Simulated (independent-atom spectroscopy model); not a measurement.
**X-ray reflectivity of CaF₂ / MgO**

Calculated: specular X-ray reflectivity by Parratt recursion with Névot-Croce roughness and Henke factors; no beam divergence or background; θ is the grazing angle of incidence, not 2θ. Photon energy 8047.8 eV; layers from the top.

```csv
layer,density (g/cm³),thickness (nm),roughness of its top (nm)
CaF₂,2.83,2.14,0.71
MgO,3.58,substrate,0.6
```

| θ (°) | log₁₀ R |
| --- | --- |
| 0.1 | -0.01 |
| 0.15 | -0.01 |
| 0.2 | -0.02 |
| 0.25 | -0.03 |
| 0.3 | -0.79 |
| 0.35 | -1.36 |
| 0.4 | -1.75 |
| 0.45 | -2.08 |
| 0.5 | -2.36 |
| 0.55 | -2.62 |
| 0.6 | -2.86 |
| 0.65 | -3.09 |
| 0.7 | -3.31 |
| 0.75 | -3.52 |
| 0.8 | -3.73 |
| 0.85 | -3.93 |
| 0.9 | -4.11 |
| 0.95 | -4.28 |
| 1 | -4.44 |
| 1.05 | -4.58 |
| 1.1 | -4.69 |
| 1.15 | -4.79 |
| 1.2 | -4.88 |
| 1.25 | -4.96 |
| 1.3 | -5.03 |
| 1.35 | -5.09 |
| 1.4 | -5.16 |
| 1.45 | -5.23 |
| 1.5 | -5.30 |
| 1.55 | -5.38 |
| 1.6 | -5.46 |
| 1.65 | -5.54 |
| 1.7 | -5.63 |
| 1.75 | -5.72 |
| 1.8 | -5.82 |
| 1.85 | -5.92 |
| 1.9 | -6.03 |
| 1.95 | -6.14 |
| 2 | -6.26 |
| 2.05 | -6.38 |
| 2.1 | -6.51 |
| 2.15 | -6.64 |
| 2.2 | -6.78 |
| 2.25 | -6.93 |
| 2.3 | -7.08 |
| 2.35 | -7.24 |
| 2.4 | -7.41 |
| 2.45 | -7.58 |
| 2.5 | -7.77 |
| 2.55 | -7.96 |
| 2.6 | -8.17 |
| 2.65 | -8.38 |
| 2.7 | -8.62 |
| 2.75 | -8.87 |

The reflectivity stays below one half from 0.3° on. Away from its ends the grid shows no minima deeper than 0.02 in log₁₀ R, and log₁₀ R is -8.9 at 2.75°.
